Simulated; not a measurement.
**Defects and dopants in YbZn2As2**

Calculated with a plane-wave PAW code (scalar-relativistic, PAW set soft_2), not measured. The host crystal, relaxed (Kohn–Sham gap 0.00 eV):

```cif
data_structure
_symmetry_space_group_name_H-M 'P-3m1'
_symmetry_Int_Tables_number 164
_cell_length_a 4.2059
_cell_length_b 4.2059
_cell_length_c 6.8473
_cell_angle_alpha 90.000
_cell_angle_beta 90.000
_cell_angle_gamma 120.000
_cell_volume 104.90
loop_
_atom_site_label
_atom_site_type_symbol
_atom_site_symmetry_multiplicity
_atom_site_Wyckoff_symbol
_atom_site_fract_x
_atom_site_fract_y
_atom_site_fract_z
_atom_site_occupancy
As1 As 2 d 0.33333 0.66667 0.25422 1
Yb1 Yb 1 a 0.00000 0.00000 0.00000 1
Zn1 Zn 2 d 0.33333 0.66667 0.63576 1
```

Atoms are relaxed in small periodic supercells at the host's cell. Formation energies are those of the neutral defect, with atoms from and to the elements' standard states and no corrections; they are left out where an element with a U changes, an open 4f shell is known to end too high at times, atoms moved far or the cell holds a carrier in a band. Distances are those to the atoms of the nearest element, out to 1.25 times the shortest (mean and range); atoms of other elements can lie among them. They are left out where the atom moved off its site or the cell is too small to hold the shell. Moments under 0.05 μB aren't shown.

```
                            defect  method  host atoms  formation energy (eV)               nearest element, host → defect (Å)  notes
Zn on an As site + As on a Zn site     PBE          20                   3.49  4 Zn: 2.56 (2.54 to 2.61) → 2.50 (2.47 to 2.55)      –
                    O interstitial     PBE          20                  -1.77                                                –      a
                        Yb vacancy     PBE          20                   2.67                 6 As: 2.99 → 2.99 (2.93 to 3.03)      –
```

Notes: a, one start site alone, and another structure may lie lower.

Among the PBE rows the formation energy rises in the order O interstitial (-1.77), Yb vacancy (2.67), Zn on an As site + As on a Zn site (3.49).

Caveats: 4f shell without a U, which puts 4f levels too near the Fermi level; one start alone; small cells.

Wall times, where recorded: PBE single point (3 runs, 20 atoms), 5.4 to 12 s each; PBE cell relaxation (3 runs, 5 atoms), 5.7 to 21 s each; PBE relaxation (3 runs, 19 to 21 atoms), 41 s to 8.4 min each. They ran on 8 threads of various AMD EPYC, Arm Neoverse and Intel Xeon processors. Launch command: `dft run input.yaml --threads 8 --pin off --max-ram 14336MiB --backend cpu --events-out ev --progress --plain --runs-dir out`. Each time covers all that its run computed. The machines were shared, so the times are rough. The program was a development build.
